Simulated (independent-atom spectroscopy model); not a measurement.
# X-ray reflectivity of Bi₂Se₃ / TaN / Ga₂O₃ / Si

Simulated: specular X-ray reflectivity by Parratt recursion with Névot-Croce roughness and Henke factors; no beam divergence or background; θ is the grazing angle of incidence, not 2θ. Photon energy 8047.8 eV; layers from the top.

| layer | density (g/cm³) | thickness (nm) | roughness of its top (nm) |
| --- | --- | --- | --- |
| Bi₂Se₃ | 6.28 | 1.91 | 0.64 |
| TaN | 13.83 | 4.77 | 0.57 |
| Ga₂O₃ | 5.48 | 10.9 | 0.82 |
| Si | 2.33 | substrate | 0.18 |

| θ (°) | log₁₀ R |
| --- | --- |
| 0.1 | -0.02 |
| 0.15 | -0.03 |
| 0.2 | -0.04 |
| 0.25 | -0.05 |
| 0.3 | -0.08 |
| 0.35 | -0.15 |
| 0.4 | -0.34 |
| 0.45 | -0.52 |
| 0.5 | -0.60 |
| 0.55 | -0.77 |
| 0.6 | -1.10 |
| 0.65 | -1.52 |
| 0.7 | -1.81 |
| 0.75 | -1.97 |
| 0.8 | -2.26 |
| 0.85 | -2.80 |
| 0.9 | -3.65 |
| 0.95 | -3.63 |
| 1 | -3.61 |
| 1.05 | -4.15 |
| 1.1 | -5.65 |
| 1.15 | -4.05 |
| 1.2 | -3.74 |
| 1.25 | -3.67 |
| 1.3 | -3.69 |
| 1.35 | -3.79 |
| 1.4 | -4.07 |
| 1.45 | -4.77 |
| 1.5 | -4.69 |
| 1.55 | -4.06 |
| 1.6 | -3.86 |
| 1.65 | -3.93 |
| 1.7 | -4.31 |
| 1.75 | -5.41 |
| 1.8 | -4.99 |
| 1.85 | -4.45 |
| 1.9 | -4.41 |
| 1.95 | -4.74 |
| 2 | -5.95 |
| 2.05 | -5.32 |
| 2.1 | -4.74 |
| 2.15 | -4.65 |
| 2.2 | -4.89 |
| 2.25 | -5.66 |
| 2.3 | -6.14 |
| 2.35 | -5.20 |
| 2.4 | -5.00 |
| 2.45 | -5.11 |
| 2.5 | -5.54 |
| 2.55 | -6.20 |

The reflectivity stays below one half from 0.4° on. Away from its ends the grid shows 6 minima deeper than 0.02 in log₁₀ R, and log₁₀ R is -6.2 at 2.55°.
